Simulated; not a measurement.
A run. Input:

Input:
```yaml
crystal:
  lattice:
    - [2.6648021133, 0.0, 0.0]
    - [-1.3324010567, 2.3077863262, 0.0]
    - [0.0, 0.0, 4.3294905855]
  atoms:
    - { symbol: Be, position: [0.3333333333, 0.6666666667, 0.9999758772] }
    - { symbol: Be, position: [0.6666666667, 0.3333333333, 0.4999758772] }
    - { symbol: O, position: [0.3333333333, 0.6666666667, 0.3775241228] }
    - { symbol: O, position: [0.6666666667, 0.3333333333, 0.8775241228] }
kpoints:
  mp_grid: { grid: [12, 12, 7] }
hamiltonian:
  xc: lda
  pseudopotentials: { paw: { folder: ./paw }, kind: paw }
scf:
  occupations: { method: fixed }
phonons:
  method: dfpt
  response_accuracy: low
  eigenvectors: true
  rigid_motions: translations
  dielectric: true
  raman: true
```

Output (shortened):

```
Pseudopotential: Be, paw, valence charge 2
Pseudopotential: O, paw, valence charge 6
Functional definition: SPW92
Crystal: 4 atoms, lattice volume = 26.625 Å³
Basis set: ecut = 420 eV, 537 PW (Γ), exchange–correlation on 36×36×60 points (8 copies of the dense FFT grid, shifted against one another)
Bands: 12, of which v1, the nominal top of the filled ones, is band 8 counted from 1 (7 counted from 0)
Symmetry: 12 space group operations
k-points: 277 of 1008 (irreducible under 2 space group operations, time reversal used)
SCF iter   1: F=—  HF=-1294.565843 eV  |F-HF|=—  |Δ(HF+E_count)|=         —  Δρ=1.23e-1  dr2=3.53e0  ethr=3.10e-3  ⟨swp⟩=5.5  Hψ=18772  notcnv=0  defer=550
preconditioner: auto → none
SCF iter   2: F=—  HF=-1293.659131 eV  |F-HF|=—  |Δ(HF+E_count)|=   9.07e-1  Δρ=6.23e-2  dr2=4.77e-1  ethr=3.10e-3  ⟨swp⟩=2.0  Hψ=8858  notcnv=0  defer=43
SCF iter   3: F=—  HF=-1293.538414 eV  |F-HF|=—  |Δ(HF+E_count)|=   1.21e-1  Δρ=1.89e-2  dr2=6.05e-2  ethr=2.98e-3  ⟨swp⟩=2.2  Hψ=5806  notcnv=0  defer=543
SCF iter   4: F=—  HF=-1293.532474 eV  |F-HF|=—  |Δ(HF+E_count)|=   5.94e-3  Δρ=2.38e-3  dr2=1.00e-3  ethr=3.78e-4  ⟨swp⟩=2.0  Hψ=3942  notcnv=0  defer=554
SCF iter   5: F=—  HF=-1293.532537 eV  |F-HF|=—  |Δ(HF+E_count)|=   6.33e-5  Δρ=2.36e-4  dr2=1.11e-5  ethr=6.25e-6  ⟨swp⟩=1.3  Hψ=3605  notcnv=0  defer=554
SCF iter   6: F=—  HF=-1293.532539 eV  |F-HF|=—  |Δ(HF+E_count)|=   1.94e-6  Δρ=2.29e-5  dr2=4.51e-8  ethr=6.95e-8  ⟨swp⟩=2.5  Hψ=5590  notcnv=0  defer=27
SCF iter   7: F=—  HF=-1293.532539 eV  |F-HF|=—  |Δ(HF+E_count)|=   8.66e-8  Δρ=1.03e-6  dr2=1.73e-10  ethr=2.82e-10  ⟨swp⟩=2.7  Hψ=5388  notcnv=0  defer=3
SCF iter   8: F=-1293.532539 eV  HF=-1293.532539 eV  |F-HF|=3.41e-12  |Δ(HF+E_count)|=  4.71e-11  Δρ=1.66e-7  dr2=5.48e-12  ethr=1.00e-12  ⟨swp⟩=6.5  Hψ=17916  notcnv=0
SCF 1 converged in 8 iterations: F = -1293.532539 eV  dr2 = 5.48e-12
NSCF: frozen V_eff on 4 k-points
DFPT response loops at Γ: preconditioner auto → none (the input reference at scf.mixing.eps_inf says where Resta's filter doesn't serve); β = 0.50 …
── the response to a field inside a basis, on 12×12×8 k-points: an SCF that follows is theirs, and a resumed run solves both again ──
Crystal: 4 atoms, lattice volume = 26.625 Å³
Bands: 9, of which v1, the nominal top of the filled ones, is band 8 counted from 1 (7 counted from 0)
k-points: 168 of 1152 (irreducible under 4 space group operations, time reversal used)
SCF iter   1: F=—  HF=-1293.536699 eV  |F-HF|=—  |Δ(HF+E_count)|=         —  Δρ=8.66e-4  dr2=2.72e-5  ethr=1.00e-1
preconditioner: auto → none
SCF iter   2: F=—  HF=-1293.536694 eV  |F-HF|=—  |Δ(HF+E_count)|=   4.87e-6  Δρ=3.85e-4  dr2=7.15e-6  ethr=1.70e-7
SCF iter   3: F=—  HF=-1293.536694 eV  |F-HF|=—  |Δ(HF+E_count)|=   1.11e-7  Δρ=1.52e-4  dr2=2.22e-6  ethr=4.47e-8
SCF iter   4: F=—  HF=-1293.536694 eV  |F-HF|=—  |Δ(HF+E_count)|=   6.61e-7  Δρ=1.02e-5  dr2=6.95e-9  ethr=1.39e-8
SCF iter   5: F=-1293.536694 eV  HF=-1293.536694 eV  |F-HF|=4.55e-13  |Δ(HF+E_count)|=   1.49e-9  Δρ=1.85e-7  dr2=2.98e-12  ethr=4.34e-11
SCF 1 converged in 5 iterations: F = -1293.536694 eV  dr2 = 2.98e-12
DFPT response loops at Γ: mixed as the last ones told, above
DFPT response loops at Γ: mixed as the last ones told, above
DFPT response loops at Γ: mixed as the last ones told, above
SCF converged after 8 iterations
Free energy (F): -1293.532539 eV
Harris-Foulkes:  -1293.532539 eV  (|F-HF|=3.41e-12)
Internal energy: -1293.532539 eV  (E = F + TS)
E sigma→0 (E₀):  -1293.532539 eV
Fermi energy:    5.983949 eV
--- Per-component energies (eV) ---
  E_band       = -6.129333
  E_kinetic    = 386.679587
  E_local      = -660.703514  (includes V_loc(G=0)·N_el)
  E_nonlocal   = 118.410736
  E_hartree    = 234.877256
  E_xc         = -183.267238
  E_vxc        = -225.228816  (∫ρ·V_xc dr)
  E_paw        = -414.969980  (= ΣΔE_a)
  E_vpaw       = -95.043414  (= ΣTr[D̂ρ^β])
  E_aug_tail   = 0.001636  (compensation charges beyond the density's cutoff)
  E_ewald      = -774.815439
  E_core_change = 0.254417  (= ΣΔE_core)
  E_smearing   =  0.000000  (= −TS)
  E_closure    =  0.000000  (closes the sum)
  Σ components = -1293.532539   (vs F -1293.532539, Δ=0.00e0)
  [band-id]    e_kinetic+e_local+e_nonlocal+2·e_hartree+e_vxc+e_vpaw+e_augmentation_tail = -6.129273   (vs E_band -6.129333, Δ=5.98e-5)
--- Band table (eV; the first three rows and the last of 277) ---
  k-point 0: bands = ["-12.7056", "-10.7312", "-0.5713", "4.9238", "4.9238", "5.9542", "5.9542", "5.9839", "13.9205", "17.8410", "20.2360", "20.2360"]
  k-point 1: bands = ["-12.6309", "-10.8647", "-0.2681", "4.9718", "4.9718", "5.5767", "5.9001", "5.9001", "14.1869", "17.6680", "20.2857", "20.2857"]
  k-point 2: bands = ["-12.4127", "-11.2091", "0.5721", "4.5334", "5.1084", "5.1084", "5.7506", "5.7506", "14.8491", "17.1894", "20.4552", "20.4552"]
  k-point 276: bands = ["-10.6258", "-10.4600", "0.9073", "0.9712", "2.4715", "2.6801", "4.3113", "4.6781", "16.4668", "16.6230", "19.3556", "19.4186"]
--- Phonons (Γ-DFPT): 4 representative perturbations + reference, on 277 of 1008 k-points (Σ response iterations 11) ---
  ASR residual: 4.524e-5 → 0.000e0 eV/Å²; symmetrization residual: 1.963e-5 eV/Å²
  ASR residual per site (eV/Å²): 4.34e-6 4.34e-6 4.52e-5 4.52e-5
  Γ frequencies (cm⁻¹): 0.00 0.00 0.00 330.30 330.30 718.78 720.92 720.92 723.00 758.53 758.53 894.53
  ε∞ (high-frequency dielectric tensor):
        3.079340     0.000000     0.000000
        0.000000     3.079340     0.000000
        0.000000     0.000000     3.143924
  ε⁰ (static dielectric tensor: ions relaxed, cell fixed):
        6.572481     0.000000     0.000000
        0.000000     6.572481     0.000000
        0.000000     0.000000     7.307322
  ε⁰ − ε∞ (ionic part):
        3.493141     0.000000     0.000000
        0.000000     3.493141     0.000000
        0.000000     0.000000     4.163398
  softest optical mode at Γ: 330.30 cm⁻¹; the repairs (sum rule, projections) moved no ω² at Γ by more than (2.81 cm⁻¹)²
  Born effective charges Z* (e; rows j = field, columns β = displacement):
    site 0:
         1.77050    0.00000    0.00000
         0.00000    1.77050    0.00000
         0.00000    0.00000    1.83164
    site 1:
         1.77050    0.00000    0.00000
         0.00000    1.77050    0.00000
         0.00000    0.00000    1.83164
    site 2:
        -1.77050    0.00000    0.00000
         0.00000   -1.77050    0.00000
         0.00000    0.00000   -1.83164
    site 3:
        -1.77050    0.00000    0.00000
         0.00000   -1.77050    0.00000
         0.00000    0.00000   -1.83164
  Z* charge neutrality: 4.001e-6 e pre-enforcement
  k-mesh period / interband length: 30.3 Å / 1.11 Å = 27.42 at k = (0.0000, 0.0000, 0.0000), direct gap 7.937 eV — 14 or more, which is no proof of convergence
  Raman tensors (in the event stream and the table raman_tensors.tsv) …
  optical modes at Γ without the LO–TO term, one row a degenerate level:
      ω (cm⁻¹)  modes    IR ((D/Å)²/amu)  static Raman (Å⁴/amu)  depolarisation
        330.30      2             0.0000                 0.0234           0.750
        718.78      1            26.8524                 2.8976           0.750
        720.92      2             0.0000                 1.7655           0.750
        723.00      1             0.0000                 0.0000               —
        758.53      2            50.1793                 1.0887           0.750
        894.53      1             0.0000                 0.0000               —
  optical modes at Γ + LO–TO along q̂ = [1.0000, 0.0000, 0.0000]:
      ω (cm⁻¹)  modes    IR ((D/Å)²/amu)  static Raman (Å⁴/amu)  depolarisation
        330.30      2             0.0000                 0.0234           0.750
        718.78      1            26.8524                 2.8976           0.750
        720.92      2             0.0000                 1.7655           0.750
        723.00      1             0.0000                 0.0000               —
        758.53      1            25.0896                 0.5443           0.750
        894.53      1             0.0000                 0.0000               —
       1108.17      1            25.0896                 0.7792           0.750
  optical modes at Γ + LO–TO along q̂ = [0.0000, 1.0000, 0.0000]:
      ω (cm⁻¹)  modes    IR ((D/Å)²/amu)  static Raman (Å⁴/amu)  depolarisation
        330.30      2             0.0000                 0.0234           0.750
        718.78      1            26.8524                 2.8976           0.750
        720.92      2             0.0000                 1.7655           0.750
        723.00      1             0.0000                 0.0000               —
        758.53      1            25.0896                 0.5443           0.750
        894.53      1             0.0000                 0.0000               —
       1108.17      1            25.0896                 0.7792           0.750
  optical modes at Γ + LO–TO along q̂ = [0.0000, 0.0000, 1.0000]:
      ω (cm⁻¹)  modes    IR ((D/Å)²/amu)  static Raman (Å⁴/amu)  depolarisation
        330.30      2             0.0000                 0.0234           0.750
        720.92      2             0.0000                 1.7655           0.750
        723.00      1             0.0000                 0.0000               —
        758.53      2            50.1793                 1.0887           0.750
        894.53      1             0.0000                 0.0000               —
       1095.83      1            26.8524                 2.7415           0.722
```

Cost: around 3 core-minutes (rough) on shared cores.

Space group P6_3mc (wurtzite). The LDA relaxation kept the symmetry of its start; phonons on a q-mesh show no instability.

Potentials: the earlier of the program's two PAW sets. The files were generated under PBE; for other functionals the program regenerates the frozen cores, and for LDA and PBEsol the local potential too.

The program is a plane-wave DFT code.
